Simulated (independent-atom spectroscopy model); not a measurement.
Calculated: specular X-ray reflectivity by Parratt recursion with Névot-Croce roughness and Henke factors; no beam divergence or background; θ is the grazing angle of incidence, not 2θ. Photon energy 8047.8 eV (λ = 1.5406 Å).

Problem. A film of ZnSe lies on SiC (density 3.21 g/cm³, roughness 0.47 nm). What thickness, density and surface roughness give this curve?

(θ (°), log₁₀ R): (0.100, -0.01), (0.150, -0.02), (0.200, -0.02), (0.250, -0.05), (0.300, -0.34), (0.350, -0.74), (0.400, -1.29), (0.450, -1.97), (0.500, -2.38), (0.550, -2.31), (0.600, -2.31), (0.650, -2.47), (0.700, -2.78), (0.750, -3.25), (0.800, -3.81), (0.850, -3.80), (0.900, -3.59), (0.950, -3.56), (1.000, -3.68), (1.050, -3.96), (1.100, -4.48), (1.150, -5.52), (1.200, -5.27), (1.250, -4.76), (1.300, -4.63), (1.350, -4.69), (1.400, -4.92), (1.450, -5.35), (1.500, -6.09), (1.550, -6.23), (1.600, -5.75), (1.650, -5.58), (1.700, -5.59), (1.750, -5.74), (1.800, -5.99), (1.850, -6.29), (1.900, -6.44), (1.950, -6.40), (2.000, -6.35), (2.050, -6.37), (2.100, -6.45), (2.150, -6.59), (2.200, -6.74), (2.250, -6.86), (2.300, -6.93), (2.350, -6.97), (2.400, -7.02), (2.450, -7.10), (2.500, -7.20), (2.550, -7.30), (2.600, -7.39), (2.650, -7.48), (2.700, -7.55), (2.750, -7.63), (2.800, -7.71), (2.850, -7.80), (2.900, -7.89), (2.950, -7.98), (3.000, -8.07), (3.050, -8.15)

Solution. The curve was made with thickness 11.8 nm, density 5.16 g/cm³ and roughness 1 nm. In a fit the fringe spacing fixes the thickness, the fringe contrast, and the critical angle where the film's is the higher one, the density, and the decay at high angle the roughness. Three successive clear minima on this grid, from 1.15° to 1.9°, give λ/(2Δsin θ) ≈ 12 nm without a refraction correction.
